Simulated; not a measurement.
Relaxed polymorphs of Te2Mo. Method: r2SCAN (plane waves to 500 eV, PAW, scalar-relativistic). One row is withheld; estimate it from its structure type and the trend of the others.

```tsv
structure	coordination	E − E(first row) (eV/atom)	V (Å³/atom)	gap (eV, no SOC)
P6₃/mmc, hP6, AFLOW prototype AB2_hP6_194_c_f (C7, as in MoS2)	–	0.000	27.01	1.06
Pa-3, cP12	–	0.46	24.80	0.00
P2₁/m, mP6	–	0.28	23.76	0.00
Cmce, oS24	–	0.47	23.23	0.00
C2/m, mS12	–	0.50	23.43	0.00
P4₂/mnm, tP6	–	0.38	26.71	0.00
Pnnm, oP6, AFLOW prototype AB2_oP6_58_a_g (marcasite type)	–	___	___	___
P2₁/c, mP12	–	0.41	24.74	0.00
```

Problem. Some entries are withheld; supply them.

Solution. 
- Pnnm, oP6, AFLOW prototype AB2_oP6_58_a_g (marcasite type), E − E(first row) (eV/atom): 0.17
- Pnnm, oP6, AFLOW prototype AB2_oP6_58_a_g (marcasite type), V (Å³/atom): 23.95
- Pnnm, oP6, AFLOW prototype AB2_oP6_58_a_g (marcasite type), gap (eV, no SOC): 0.00

The withheld cell: Pnnm (No. 58), oP6, AFLOW prototype AB2_oP6_58_a_g (marcasite type); a = 5.991 Å, b = 6.812 Å, c = 3.521 Å, α = β = γ = 90.00°; Mo 2a (0.000, 0.000, 0.000); Te 4g (0.196, 0.645, 0.000).

1 run with a doubtful electronic state, a coarser numerical grid, an end not at rest or a source that can't be used is left out. 3 generated cells of layers, chains or molecules, poorly bound without dispersion, are left out. Each run could gain symmetry but not lose that of its start, so entries can be saddle points. From databases, or of a type measured for this composition: P6₃/mmc, hP6, AFLOW prototype AB2_hP6_194_c_f (C7, as in MoS2); the others are generated cells (placed on structure types, drawn at random, substituted or restacked) that were not matched to a known phase here. Energies are at zero temperature and pressure, without zero-point motion. No spin polarisation in the result. A magnetic state may lie lower. Without a van der Waals term the distances between weakly bound units are poorly fixed. Spin-orbit coupling is missing; with elements this heavy it can move band edges by tenths of an eV or more.
